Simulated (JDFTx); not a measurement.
| Quantity | Value |
|---|---|
| surface | Tl(100) |
| bulk | Tl, Im-3m, lattice of mp-39 (not re-optimised) |
| slab | 6 atoms in 6 planes, 1x1, 9.9 Å between the outermost planes |
| in-plane cell | 3.912 × 3.912 Å, 15.30 Å² |
| cell height | 25.8 Å |
| sampling | 6×6×1 k mesh, Fermi smearing 0.01 Ha, no spin polarisation |

This isn't the element's usual form at ambient conditions.

Profiles through the double layer of this slab, charged, in linear PCM (GLSSA13), water, 1 M KCl; PBE, GBRV ultrasoft potentials, plane waves to 20/100 Ha, JDFTx (a modified build). z is the height above the outermost atoms, φ the plane-averaged electrostatic potential energy of an electron (zero in the bulk liquid), ρ_b the bound charge of solvent and ions, s the cavity shape function (0 in the solid, 1 in the liquid).

| z (Å) | n (e/Å³) | s | φ (eV) | ρ_b (10⁻³ e/Å³) |
|---|---|---|---|---|
| 1.01 | 0.0901 | 0.00 | -1.398 | -1.39 |
| 1.48 | 0.0232 | 0.03 | -0.643 | -5.12 |
| 1.94 | 0.0064 | 0.21 | -0.110 | -5.29 |
| 2.40 | 0.0019 | 0.69 | -0.034 | 0.21 |
| 2.86 | 0.0006 | 0.98 | -0.028 | 0.63 |
| 3.32 | 0.0002 | 1.00 | -0.024 | 0.22 |
| 3.78 | 0.0001 | 1.00 | -0.021 | 0.07 |
| 4.24 | 0.0000 | 1.00 | -0.018 | 0.02 |
| 4.70 | 0.0000 | 1.00 | -0.015 | 0.00 |
| 5.16 | 0.0000 | 1.00 | -0.013 | 0.00 |
| 5.62 | 0.0000 | 1.00 | -0.011 | -0.01 |
| 6.08 | 0.0000 | 1.00 | -0.010 | -0.01 |
| 6.54 | 0.0000 | 1.00 | -0.008 | 0.00 |
| 7.00 | 0.0000 | 1.00 | -0.007 | 0.00 |
| 7.46 | 0.0000 | 1.00 | -0.006 | 0.00 |

Task: Is the electrode positively or negatively charged, and roughly by how much?

Result: Positively: σ = 8.0 μC/cm² per face. The liquid's bound charge is of the opposite sign overall, and far from the surface φ decays with the screening length (3.0 Å).
